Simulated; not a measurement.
With DFT-PBEsol with PAW potentials, AlPt3N in the anti-perovskite structure (Pm-3m) relaxes to a = 4.134 Å. Al has 12 nearest neighbours from 2.92 Å (cuboctahedral); N has 6 nearest neighbours from 2.07 Å (octahedral). Against the elements it lies at 0.31 eV/atom, with no fitted shifts.

Electronic character: metallic (no gap). Gap from PBEsol with spin–orbit coupling: none (metallic).

An equation-of-state fit gives a bulk modulus of 220 GPa. The relaxed-ion elastic constants in GPa are C11 = 312, C12 = 174, C44 = -24.5. The highest mode at Γ lies at 330 cm^-1.

The start of the workflow was typed in or built on a structure type; neither database checked (COD, Materials Project) lists it. Whether it is the stable phase at ambient conditions was not checked. The PBEsol relaxation kept the symmetry of its start. At this level the phase is dynamically unstable (imaginary phonons). The run is not spin-polarised. The volume moved by 18 % from the start of the relaxation. Its formation energy is positive at this level, so the cell may be metastable or incomplete. As this level gives no gap, shear constants depend on the k-mesh and smearing (Fermi–Dirac, 0.1 eV here). As this level gives no gap, phonon frequencies hold no LO–TO term and depend on the k-mesh and smearing (Fermi–Dirac, 0.1 eV here). The references are the lowest solids computed at this level, not always the standard phases (solids in place of the gases). Scalar-relativistic: spin–orbit coupling is off unless named, which matters more the heavier the elements.

Potentials: the earlier of the program's two PAW sets. The files were generated under PBE; for other functionals the program regenerates the frozen cores, and for LDA and PBEsol the local potential too.
